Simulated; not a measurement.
Si4BW: balancing the decomposition

Method: DFT PBE, scalar-relativistic, plane waves, PAW. All cells share a 420 eV cutoff and Γ-centred k meshes spaced at most about 0.3 Å⁻¹ (about 0.25 or finer for metals, 2π included). No spin polarisation.

The zero of energy is the elements' standard structures at the same level; no fitted shifts are applied.

These are static total energies at zero pressure. These runs have no spin–orbit coupling, which can matter for W.

A trial structure of Si4BW (reached from: Mg4SiGe type (P4/mmm); relaxed: space group P4/mmm (No. 123), a = 3.770 Å, c = 5.889 Å) has a formation energy of 0.362 eV/atom. It holds Si–Si pairs (shortest 2.49 Å). At its composition the lowest mixture among the elements and 11 reference phases computed alike (others may be missing) consists of these:

```csv
phase,source,ΔE_f (eV/atom)
Si (solid),element,-0.001
SiB3 (Imma),Materials Project,-0.040
Si2W (I4/mmm),Materials Project,-0.339
```

The lowest database cell of Si (-0.001) lies slightly below the reference, hence the non-zero entry.

Question: Write the balanced decomposition and find its energy per atom, per formula unit and per mole of formula units.

Answer: Balancing Si, B and W gives 3 Si4BW → 5 Si + SiB3 + 3 Si2W. The left side holds 18 atoms, and the products take 5/18 (Si), 4/18 (SiB3) and 9/18 (Si2W) of them. The mixture therefore lies at 5/18 × (-0.001) + 4/18 × (-0.040) + 9/18 × (-0.339) = -0.179 eV/atom. The reaction energy is -0.179 − (0.362) = -0.541 eV/atom. Times 6 atoms that is -3.246 eV per Si4BW, and times 96.485 it is -313 kJ per mole of Si4BW. Decomposition is downhill, so the trial structure is unstable against this mixture.
